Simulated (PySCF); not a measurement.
# Data sheet of C5H8O (SMILES CC=C1COC1)

```tsv
quantity	value	level	conditions
dipole moment	1.97 D	B3LYP/def2-TZVP, PySCF	[1]
dipole moment	1.85 D	PBE/def2-TZVP, PySCF	[1]
highest occupied level	-6.55 eV	B3LYP/def2-TZVP, PySCF	[1]
highest occupied level	-5.44 eV	PBE/def2-TZVP, PySCF	[1]
mean static polarisability	63.7 bohr³	B3LYP/def2-TZVP, PySCF	[1]
mean static polarisability	65.3 bohr³	PBE/def2-TZVP, PySCF	[1]
orbital gap	6.53 eV	B3LYP/def2-TZVP, PySCF	[1]
orbital gap	4.66 eV	PBE/def2-TZVP, PySCF	[1]
```

[1] gas phase, geometry PBE0-D3(BJ)/def2-SVP.

Each value carries the errors of the level beside it; levels differ from row to row.
